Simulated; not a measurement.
# SnF₅ and its competing phases

These are results of DFT PBE, scalar-relativistic, plane waves, PAW, not measurements. Settings: cutoff 420 eV, Γ-centred meshes spaced at most about 0.3 Å⁻¹, and about 0.25 Å⁻¹ or finer for metals (2π included), Gaussian smearing. No spin polarisation.

The zero of energy is the elements' standard structures at the same level (F₂ as a molecule); no fitted shifts are applied. The references include grey tin.

These are static total energies at zero pressure. No dispersion correction is applied, so the spacing and binding between layers, chains or molecules are poorly described (SnF5 P4/mmm, SnF4 I4/mmm). In SnF5 P4/mmm an odd number of electrons in the primitive cell allows no gap without spin; a larger cell or a magnetic state could open one. A magnetic state wasn't ruled out in cells without spin, among them SnF5 P4/mmm.

The competitors are the elements and 4 reference phases of this chemical system (from databases or known types: Sn3F8, SnF2, SnF3, SnF4), relaxed at the same level; other known phases may be missing.

The candidate was reached from: random cell.

Space group P4/mmm (No. 123). a = 4.337 Å, b = 4.337 Å, c = 6.833 Å, α = 90.00°, β = 90.00°, γ = 90.00°
```csv
atom,site,symmetry,x,y,z
Sn,1c,4/mmm,0.5000,0.5000,0.0000
F,1a,4/mmm,0.0000,0.0000,0.0000
F,2f,mmm.,0.0000,0.5000,0.0000
F,2h,4mm,0.5000,0.5000,0.7248
```

The lowest competing mixture at this composition:

```json
{"phase": "F₂ gas", "space group": "-", "source": "element", "share of atoms": "0.1667", "ΔE_f (eV/atom)": "0.000"}
{"phase": "SnF4", "space group": "I4/mmm (No. 139)", "source": "COD", "share of atoms": "0.8333", "ΔE_f (eV/atom)": "-2.354"}
```

Q: What are the hull's energy here, the candidate's formation energy and its margin?

A: The hull lies at -1.962 eV/atom, the weighted sum of the last column. The candidate has -1.667 eV/atom, which is 0.29 eV/atom above it. The candidate matches no cell in the subsets of the Crystallography Open Database and the Materials Project at hand. Such a cell could exist only far from equilibrium.
